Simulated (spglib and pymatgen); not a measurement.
# TaSe2 structure problem

A powder of TaSe2 is trigonal.

Simulated powder pattern, Mo Kα, λ = 0.71073 Å (kinematic, ideal powder, no thermal factors, no anomalous dispersion; the 18 strongest lines at most, above 1 %, up to 2θ = 45°):

```tsv
2θ (°)	I/Imax (%)
6.13	86
13.59	40
15.74	100
16.91	22
19.69	18
21.25	45
23.37	35
24.19	19
24.70	9.8
26.39	8.6
27.13	6.5
28.31	20
29.95	8.4
31.80	14
34.27	22
35.91	9.3
37.03	17
39.84	13
```

Q: Assign Miller indices and find the cell.

A: Centring R, a = 3.509 Å, b = 3.509 Å, c = 19.937 Å, α = 90.00°, β = 90.00°, γ = 120.00°. Lines: 6.13° (0003), 13.59° (1 0 -1 1), 15.74° (1 0 -1 4), 16.91° (0 1 -1 5), 19.69° (1 0 -1 7), 21.25° (0 1 -1 8), 23.37° (1 1 -2 0), 24.19° (1 1 -2 3), 24.70° (0 0 0 12), 26.39° (0 1 -1 11), 27.13° (0 2 -2 1), 28.31° (0 2 -2 4), 29.95° (1 1 -2 9), 31.80° (2 0 -2 8), 34.27° (1 1 -2 12), 35.91° (1 0 -1 16), 37.03° (2 1 -3 4), 39.84° (1 2 -3 8). The structure behind the pattern has space group R-3m, hexagonal axes (No. 166); the lines alone need not fix it.

Structure: Materials Project mp-567724, relaxed with DFT. Worked out with spglib and pymatgen to 0.01 Å.
